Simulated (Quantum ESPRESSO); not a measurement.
Field gradients of Li3BN2 from the PAW reconstruction of the field gradient on a scalar-relativistic PBE ground state (a modified build of Quantum ESPRESSO, JTH datasets). The input of pw.x:

```
&CONTROL
  calculation = 'scf'
  prefix = 'x'
  pseudo_dir = './pseudo'
  outdir = './out'
  tprnfor = .true.
/
&SYSTEM
  ibrav = 0
  nat = 12
  ntyp = 3
  ecutwfc = 50
  ecutrho = 200
  occupations = 'fixed'
  nbnd = 26
/
&ELECTRONS
  conv_thr = 1e-11
/
ATOMIC_SPECIES
Li 6.940 Li.GGA_PBE-JTH.UPF
B 10.810 B.GGA_PBE-JTH.UPF
N 14.007 N.GGA_PBE-JTH.UPF
CELL_PARAMETERS angstrom
    4.661766100000     0.000000000000     0.000000000000
    0.000000000000     4.661766100000     0.000000000000
    0.000000000000     0.000000000000     5.064796800000
ATOMIC_POSITIONS crystal
Li     0.500000000000     0.000000000000     0.250000000000
Li     0.500000000000     0.000000000000     0.750000000000
Li     0.000000000000     0.500000000000     0.250000000000
Li     0.000000000000     0.500000000000     0.750000000000
Li     0.500000000000     0.500000000000     0.000000000000
Li     0.000000000000     0.000000000000     0.500000000000
B      0.500000000000     0.500000000000     0.500000000000
B      0.000000000000     0.000000000000     0.000000000000
N      0.795912155100     0.795912155100     0.000000000000
N      0.204087844900     0.204087844900     0.000000000000
N      0.704087844900     0.295912155100     0.500000000000
N      0.295912155100     0.704087844900     0.500000000000
K_POINTS automatic
5 5 5 0 0 0
```
The cell was made here from a computed Materials Project entry: strained by -2 % along the unique axis and by +1 % across it, atoms relaxed (PBE without dispersion, pw.x of Quantum ESPRESSO, symmetry kept). The parent is Li3BN2 in P4₂/mnm; whether this form has been observed was not checked. Stability against distortions was not tested.

Vzz is the sum of three terms, each taken along its main axis: the smooth valence density, the ions (nucleus and frozen core) with the augmentation charges of all other spheres, and the all-electron minus smooth density in the atom's own sphere. The split hangs on the datasets.  Cores are frozen. Against all-electron runs on small test molecules, this scheme's |Vzz| missed by +6 % on Li, +19 % on B, under 1 % on N. Where η passes 0.9 the sign of Vzz means little.

```json
[
 {"site": "Li2 (atoms 5, 6)", "smooth valence density": "-0.304", "ions and other spheres": "0.247", "own sphere": "…", "Vzz (a.u.)": "…"},
 {"site": "B (atoms 7, 8)", "smooth valence density": "-1.331", "ions and other spheres": "1.108", "own sphere": "…", "Vzz (a.u.)": "…"}
]
```

Q: What belongs in the gaps?

A: 
- Li2 (atoms 5, 6), own sphere: -0.006
- Li2 (atoms 5, 6), Vzz (a.u.): -0.063
- B (atoms 7, 8), own sphere: -0.235
- B (atoms 7, 8), Vzz (a.u.): -0.458
